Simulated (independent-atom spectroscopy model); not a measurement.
X-ray reflectivity of ZrN / AlN / MgF₂ / Si

Simulated: specular X-ray reflectivity by Parratt recursion with Névot-Croce roughness and Henke factors; no beam divergence or background; θ is the grazing angle of incidence, not 2θ. Photon energy 10000 eV; layers from the top.

```
layer  density (g/cm³)  thickness (nm)  roughness of its top (nm)
  ZrN             6.55            20.7                       0.39
  AlN              3.1            41.6                       0.79
 MgF₂             3.11            24.5                       0.46
   Si             2.33       substrate                       0.52
```

```tsv
θ (°)	log₁₀ R
0.06	-0.01
0.07	-0.01
0.08	-0.01
0.09	-0.01
0.1	-0.01
0.11	-0.01
0.12	-0.01
0.13	-0.02
0.14	-0.02
0.15	-0.02
0.16	-0.02
0.17	-0.02
0.18	-0.02
0.19	-0.03
0.2	-0.03
0.21	-0.03
0.22	-0.04
0.23	-0.05
0.24	-0.05
0.25	-0.07
0.26	-0.09
0.27	-0.12
0.28	-0.18
0.29	-0.26
0.3	-0.44
0.31	-0.77
0.32	-1.12
0.33	-1.61
0.34	-1.37
0.35	-1.15
0.36	-1.16
0.37	-1.11
0.38	-1.09
0.39	-1.22
0.4	-1.40
0.41	-1.51
0.42	-1.70
0.43	-2.12
0.44	-2.26
0.45	-2.17
```

The reflectivity stays below one half from 0.3° on. Away from its ends the grid shows 2 minima deeper than 0.02 in log₁₀ R, and log₁₀ R is -2.2 at 0.45°.
